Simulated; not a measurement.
Pt:
```
Pt
1.0
    0.00000     2.84366     2.84366
    2.84366     0.00000     2.84366
    2.84366     2.84366     0.00000
Pt
2
Direct
  0.00000   0.00000   0.00000
  0.25000   0.25000   0.25000
```

Relaxed with PBEsol. Special points in fractions of this cell's reciprocal vectors: Γ (0.000, 0.000, 0.000); X (0.500, 0.000, 0.500); U (0.625, 0.250, 0.625); K (0.375, 0.375, 0.750); L (0.500, 0.500, 0.500); W (0.500, 0.250, 0.750).

List the band energies nearest the Fermi level at these points for the unnamed program at the PBEsol with spin–orbit coupling level (PAW).

In eV from the Fermi level; about four levels below and three above (degenerate sets whole), none deeper than 8.9 eV; points with the same levels are listed once.

```csv
k,below,above
Γ,-0.08 -0.08 -0.08 -0.08,10.04 10.04 10.50 10.50
X,-0.22 -0.22 -0.22 -0.22,1.28 1.28 1.28 1.28
U,-2.61 -2.61 -0.18 -0.18,0.23 0.23 0.70 0.70
L,-0.52 -0.52 -0.36 -0.36,0.74 0.74 7.20 7.20
W,-2.90 -2.90 -0.02 -0.02,0.29 0.29 1.06 1.06
```

Space group Fd-3m (diamond). The start of the workflow was typed in or built on a structure type; neither database checked (COD, Materials Project) lists it. It is not the phase usual at ambient conditions (space group No. 225). The cell was relaxed with PBEsol under the symmetry of its start. At this level the phase is mechanically unstable. The run is not spin-polarised.

Potentials: the earlier of the program's two PAW sets. The files were generated under PBE; for other functionals the program regenerates the frozen cores, and for LDA and PBEsol the local potential too.
